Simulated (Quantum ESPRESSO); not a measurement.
```cif
data_As2In2
_chemical_formula_sum 'As2 In2'
_space_group_name_H-M_alt 'P63mc'
_space_group_IT_number 186
_space_group_name_Hall 'P 6c -2c'
_cell_length_a 4.29895
_cell_length_b 4.29895
_cell_length_c 7.06137
_cell_angle_alpha 90.000
_cell_angle_beta 90.000
_cell_angle_gamma 120.000
loop_
_atom_site_label
_atom_site_type_symbol
_atom_site_symmetry_multiplicity
_atom_site_Wyckoff_symbol
_atom_site_fract_x
_atom_site_fract_y
_atom_site_fract_z
_atom_site_occupancy
As1 As 2 b 0.33333 0.66667 0.37486 1
In1 In 2 b 0.33333 0.66667 0.00064 1
```

Cell and atoms were relaxed with PBEsol from Materials Project entry mp-1007652, within its symmetry.

Q: What does norm-conserving PBE (stringent potentials; Quantum ESPRESSO, 104 Ry, without SOC) give for the electronic structure near the Fermi level?

A: At this level the gap is closed or nearly so: along the path the highest valence and lowest conduction bands touch, or overlap by less than 0.6 eV, a zero-gap or semimetallic result; the valence top lies at Γ, the conduction bottom at Γ. Semilocal functionals close the gaps of some narrow-gap semiconductors, so this alone doesn't show that the compound has none. Spin-orbit splittings are left out.

This is not the ordinary phase of the substance; no match was found in the copy of COD used, and its stability was not checked.
